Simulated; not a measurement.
Task: SnTe (nearly rock salt, R3m) is relaxed with LDA in a plane-wave PAW code. What lattice parameters of the conventional cell result?

Result: a = 4.409 Å, c = 10.808 Å.

Task: Give the free coordinates with the occupied sites.

Result: In one choice of origin and axes:

```tsv
atom	site	symmetry	x	y	z
Sn	3a	3m	0.0000	0.0000	0.7520
Te	3a	3m	0.0000	0.0000	0.2480
```

Task: Is it a metal or does it have a gap at this level?

Result: No gap at this level.

The cell lies within 0.15 Å of space group Fm-3m (rock salt), so the lower symmetry may be a remainder of the relaxation. The LDA relaxation kept the symmetry of its start; of distortions, only those at the zone centre were tested. Spin–orbit coupling is left out wherever it is not named.

Potentials: the later of the program's two PAW sets.
